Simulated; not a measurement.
A starting guess for SnSb:

```
CELL_PARAMETERS angstrom
      0.00000     3.06500     3.06500
      3.06500     0.00000     3.06500
      3.06500     3.06500     0.00000
ATOMIC_POSITIONS crystal
  Sn 0.00000 0.00000 0.00000
  Sb 0.50000 0.50000 0.50000
```

Task: What pressure does PBEsol in a plane-wave PAW code find here?

Result: -1.2 GPa.

Task: Cell and atoms are relaxed under the start's symmetry. What changes?

Result: The volume shrinks by 2.0 % and the energy changes by -2 meV/atom; space group Fm-3m. Structure at the end of this first relaxation, on a coarse k-mesh:
```
CELL_PARAMETERS angstrom
      0.00000     3.04417     3.04417
      3.04417     0.00000     3.04417
      3.04417     3.04417     0.00000
ATOMIC_POSITIONS crystal
  Sn 0.00000 0.00000 0.00000
  Sb 0.50000 0.50000 0.50000
```

The workflow started from an entry of the Crystallography Open Database (COD), which files this formula under 2 space groups. Its standing as an ambient phase is unchecked. The PBEsol relaxation kept the symmetry of its start; its stability against distortions is not shown here. Scalar-relativistic: spin–orbit coupling is off unless named, which matters more the heavier the elements.

Potentials: the later of the program's two PAW sets.
